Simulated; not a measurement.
W₂CS₂:
```xyz
5
Lattice="3.0481 0.0000 0.0000 -1.5241 2.6397 0.0000 0.0000 0.0000 38.0000" Properties=species:S:1:pos:R:3 pbc="T T F"
S      0.0000     0.0000    16.0487
W      1.5241     0.8799    17.6618
C      0.0000     0.0000    19.0000
W      0.0000     1.7598    20.3382
S      0.0000     0.0000    21.9513
```
The layer is periodic in x and y and isolated along z.

In-plane strain on the r²SCAN+D4-relaxed layer, atoms relaxed; DFT-r²SCAN+D4 with PAW potentials. Strained cells keep their symmetry and size, so buckling under compression is not allowed; words on stability below refer to the unstrained layer.

| strain x / y (%) | ΔE (meV/atom) | tension xx (N/m) | tension yy (N/m) | thickness (Å) | work function (eV) |
|---|---|---|---|---|---|
| -4 / -4 | 74.6 | -20.42 | -20.42 | 6.05 | 4.98 |
| -2 / -2 | 17.6 | -9.22 | -9.22 | 5.98 | 5.22 |
| -1 / 0 | 1.7 | -3.43 | -0.85 | 5.92 | 5.31 |
| 0 / 0 | 0.0 | 0.00 | 0.00 | 5.90 | 5.34 |
| 1 / 0 | 1.5 | 3.00 | 0.87 | 5.88 | 5.34 |
| 2 / 2 | 15.7 | 7.45 | 7.45 | 5.83 | 5.38 |
| 4 / 4 | 59.8 | 13.74 | 13.74 | 5.75 | 5.41 |

Space group P-3m1 (M2XT2 MXene (hcp sites)-type). The layer was typed in or built on a layer type; whether it exists free-standing was not checked. The r²SCAN+D4 relaxation kept the symmetry of its start; whether a distortion lowers the energy is not shown. The run is not spin-polarised. Scalar-relativistic: spin–orbit coupling is off unless named, which matters more the heavier the elements.

Potentials: the later of the program's two PAW sets.
